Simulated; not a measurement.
Relaxed ZnGeP$_{2}$ (chalcopyrite):

```xyz
8
Lattice="-2.7500 2.7500 5.4222 2.7500 -2.7500 5.4222 2.7500 2.7500 -5.4222" Properties=species:S:1:pos:R:3 pbc="T T T"
Zn     0.0000     2.7500     2.7111
Zn     0.0000     0.0000     0.0000
Ge     2.7500     0.0000     2.7111
Ge     0.0000     0.0000     5.4222
P      1.3750     1.3936    -1.3556
P      1.3750     1.3564     4.0667
P      4.1063     1.3750     1.3556
P     -1.3564     1.3750     6.7778
```

The atoms are displaced by Q × the pattern below (from a DFPT mode at Γ, largest move 1; Q in Å), at fixed cell.

```tsv
atom	x	y	z
Zn1	0.000	0.000	0.203
Zn2	0.000	0.000	-0.203
Ge3	0.000	0.000	-0.321
Ge4	0.000	0.000	0.321
P5	0.000	-1.000	0.000
P6	0.000	1.000	0.000
P7	-1.000	0.000	0.000
P8	1.000	0.000	0.000
```

Level of theory: PBE (plane waves to 420 eV, PAW, scalar-relativistic). k mesh 9×9×9 (Γ-centred), Fermi-Dirac smearing 0.05 eV. The energy includes the smearing's −TS. Relaxed ZnGeP2 has the space group of a phase filed in the COD or a table of measured cells, and wasn't matched to it further. ZnGeP2 was relaxed with its symmetry unable to fall. The zero of ΔE is the undisplaced structure.

```json
[
 {"Q (Å)": "-0.1000", "ΔE (meV/cell)": "withheld"},
 {"Q (Å)": "-0.0833", "ΔE (meV/cell)": "244"},
 {"Q (Å)": "-0.0667", "ΔE (meV/cell)": "156"},
 {"Q (Å)": "-0.0500", "ΔE (meV/cell)": "88"},
 {"Q (Å)": "-0.0333", "ΔE (meV/cell)": "39"},
 {"Q (Å)": "-0.0167", "ΔE (meV/cell)": "10"},
 {"Q (Å)": "0.0000", "ΔE (meV/cell)": "0"},
 {"Q (Å)": "0.0167", "ΔE (meV/cell)": "10"},
 {"Q (Å)": "0.0333", "ΔE (meV/cell)": "39"},
 {"Q (Å)": "0.0500", "ΔE (meV/cell)": "88"},
 {"Q (Å)": "0.0667", "ΔE (meV/cell)": "156"},
 {"Q (Å)": "0.0833", "ΔE (meV/cell)": "244"},
 {"Q (Å)": "0.1000", "ΔE (meV/cell)": "withheld"}
]
```

Fit an even polynomial form (powers 2, 4) to the given rows and predict ΔE at Q = 0.1000.

Least squares on the 11 given rows: ΔE = (35090)·Q² + (8203)·Q⁴, in meV/cell with Q in Å; root-mean-square residual 0.2 meV/cell. At 0.1000 the fit gives 352 meV/cell; the calculation gives 351 meV/cell, so the extrapolation is off by 1 (+0.3 %). The quadratic term alone would give 351 meV/cell: the mode is harmonic over this range, and the quartic coefficient isn't resolved, since its share of ΔE in the given rows is smaller than their rounding.

(For displaced atoms, the force is minus the slope of the energy, and its curvature is a force constant, which sets phonon frequencies.)
